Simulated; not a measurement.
Ca2SeO, ordered on the rocksalt lattice (P4/mmm) with 4 atoms a cell, relaxed with r2SCAN, was run under altered settings. All numbers are computed, without spin polarisation but where a row says otherwise.

```yaml
crystal:
  lattice:
    - [3.88286, 0.00000, 0.00000]
    - [0.00000, 3.88286, 0.00000]
    - [0.00000, 0.00000, 5.49445]
  atoms:
    - { symbol: O, position: [0.00000, 0.00000, 0.00000] }
    - { symbol: Ca, position: [0.00000, 0.00000, 0.50000] }
    - { symbol: Se, position: [0.50000, 0.50000, 0.50000] }
    - { symbol: Ca, position: [0.50000, 0.50000, 0.00000] }
```

The base run's other keys:
```yaml
kpoints:
  mp_grid: { grid: [4, 4, 4] }
hamiltonian:
  xc: pbesol
scf:
  occupations: { method: fixed }
  n_extra_bands: 5
```

It takes 7 iterations with 1659 plane waves at 420 eV and 18 k points, and leaves a mean stress of -1.61 GPa. The gap over this mesh is 1.996 eV. It ran on 4 threads of Intel(R) Xeon(R) Platinum 8488C (Sapphire Rapids) (shared host).

Outcomes, with energy and stress as changes against the base:
```csv
setting,outcome,ΔF (meV/atom),Δ mean stress (GPa),gap on the mesh (eV),iterations,wall time
"kpoints.mp_grid.grid: [5, 5, 5]",converged,-2.6,-0.05,1.998,7,0.98 s
scf.mixing.beta: 1.9,refused,–,–,–,–,0.02 s
basis.ecutwfc: 80,"converged, warned",+128307,-2.26,none,11,0.46 s
scf.occupations: gaussian 0.001,converged,0.0,0.00,1.996,7,0.74 s
magnetization.initial_magnetization: 2.0,refused,–,–,–,–,0.08 s
scf.occupations: cold 0.2,converged,0.0,0.00,1.996,7,0.7 s
hamiltonian.dispersion: d4,converged,-111,-0.85,1.996,7,0.71 s
hamiltonian.dispersion: rvv10,refused,–,–,–,–,0.02 s
scf.mixing.ndim: 2,converged,0.0,0.00,1.996,12,0.84 s
scf.mixing.ndim: 1,converged,0.0,0.00,1.996,26,1.4 s
hamiltonian.xc: lda,converged,–,-2.62,1.981,7,0.76 s
hamiltonian.xc: r2scan (cutoff then 500 eV),converged,–,+1.63,2.515,7,2 s
```
A dash marks a value that wasn't obtained or can't be compared. Stress is positive in compression. The base took 0.81 s.

- scf.mixing.beta: 1.9. The program doesn't start. Error: invalid value for `scf.mixing.beta`: must be finite and in (0, 1]; got 1.9
- basis.ecutwfc: 80. 129 plane waves in place of 1659. The free energy moves by +128307 meV an atom, the mean stress by -2.26 GPa (single components by up to 34.3) and the gap on the mesh by -2.887 eV (no gap is left). The basis is too small: these are errors of the cutoff. Warned: band overlap at count, cutoff below recommended, metallic iterate, unresolved pair at count.
- magnetization.initial_magnetization: 2.0. The input is refused before any iteration. Error: inconsistent input (scf.occupations.method, magnetization): a σ = 0 step fill (method: fixed, or a smearing width below the step floor) with no hard lock on the total moment puts the same N_el/2 bands in each spin channel, which gives a total moment of zero, but the starting moments sum to +2.0000 μB […]
- hamiltonian.dispersion: d4. The free energy moves by -111 meV an atom, the mean stress by -0.85 GPa and the gap on the mesh by 0.000 eV (to 1.996). A pairwise correction adds to energy, forces and stress and leaves the bands alone.
- hamiltonian.dispersion: rvv10. The program doesn't start. Error: inconsistent input (hamiltonian.dispersion, hamiltonian.xc): `dispersion: rvv10` has no transferable b for PBE exchange — Sabatini et al. (2013) fitted b=6.3 to rPW86, and the PBE refits of Peng & Perdew (2017) are task-dependent (b=6.6 S22 / b=10.0 layered). Use `xc: {exchange: rpw86, correlation […]
- hamiltonian.xc: lda. The mean stress moves by -2.62 GPa and the gap on the mesh by -0.015 eV (to 1.981). It's another functional on the same cell, so totals aren't comparable.
- hamiltonian.xc: r2scan. The cutoff follows the functional, from 420 to 500 eV. The mean stress moves by +1.63 GPa and the gap on the mesh by +0.519 eV (to 2.515). It's another functional on the same cell, so totals aren't comparable.

Within 1 meV an atom, 0.1 GPa and 0.005 eV of the base stay: scf.occupations: gaussian 0.001; scf.occupations: cold 0.2; scf.mixing.ndim: 2; scf.mixing.ndim: 1.

The runs are scalar-relativistic, without spin-orbit coupling.
